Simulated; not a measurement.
## Computed properties of CoMo

CoMo (L1₀ or tetragonal B2, space group No. 123), a = b = 2.623 Å, c = 3.680 Å, α = β = γ = 90.00°.

Space group P4/mmm (No. 123), L1₀ or tetragonal B2; conventional cell a = 2.6230 Å, b = 2.6230 Å, c = 3.6805 Å, α = 90.00°, β = 90.00°, γ = 90.00°.

Method: the unnamed program at the r²SCAN level (PAW). Structure relaxed to zero pressure with the same functional. Other levels are named where they apply.

### Cell and energy

| Quantity | Value |
|---|---|
| Volume per atom | 12.66 Å³ |
| Density | 10.16 g/cm³ |
| Formation energy from the elements (no fitted shifts) | 0.18 eV/atom |

### Electronic structure

| Quantity | Result |
|---|---|
| Electronic character | metallic (no gap) |
| Density of states at the Fermi level | 0.53 states/eV per atom (mean over ±0.08 eV) |
| Gap with spin–orbit coupling | none (metallic) |

### Magnetism

| Property | Value |
|---|---|
| Magnetic order | non-magnetic (starting moments vanished) |

### Mechanics

| Property | Value |
|---|---|
| Bulk modulus (Birch–Murnaghan fit) | 276 GPa |
| Pressure derivative B′ | 4.4 |

### Charges

| Item | Result |
|---|---|
| Bader charges | Co -0.46, Mo +0.46 e |

The start of the workflow was typed in or built on a structure type; neither database checked (COD, Materials Project) lists it. Whether it is the stable phase at ambient conditions was not checked. The cell was relaxed with r²SCAN under the symmetry of its start; its stability against distortions is not shown here. The workflow began spin-polarised and lost its moments. Its formation energy is positive at this level, so the cell may be metastable or incomplete. Axis ratios of metals converge slowly with the k-mesh, so a and c are less sure than the volume. The references are the lowest solids computed at this level, not always the standard phases. Scalar-relativistic: spin–orbit coupling is off unless named, which matters more the heavier the elements.

Potentials: the later of the program's two PAW sets.
